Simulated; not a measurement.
A starting guess for LiF:

```
CELL_PARAMETERS angstrom
      0.00000     2.17500     2.17500
      2.17500     0.00000     2.17500
      2.17500     2.17500     0.00000
ATOMIC_POSITIONS crystal
  Li 0.00000 0.00000 0.00000
  F  0.25000 0.25000 0.25000
```

Problem. What pressure does PBE in a plane-wave PAW code find here?

Solution. 0.5 GPa.

Problem. Cell and atoms are relaxed under the start's symmetry. What changes?

Solution. The volume grows by 0.9 % and the energy changes by 0 meV/atom; space group F-43m. Structure at the end of this first relaxation, on a 9×9×9 k-mesh:
```
CELL_PARAMETERS angstrom
      0.00000     2.18129     2.18129
      2.18129     0.00000     2.18129
      2.18129     2.18129     0.00000
ATOMIC_POSITIONS crystal
  Li 0.00000 0.00000 0.00000
  F  0.25000 0.25000 0.25000
```

The start of the workflow was typed in or built on a structure type; neither database checked (COD, Materials Project) lists it. It is not the phase usual at ambient conditions (space group No. 225). Symmetry was held in the PBE relaxation; its stability against distortions is not shown here.

Potentials: the earlier of the program's two PAW sets.
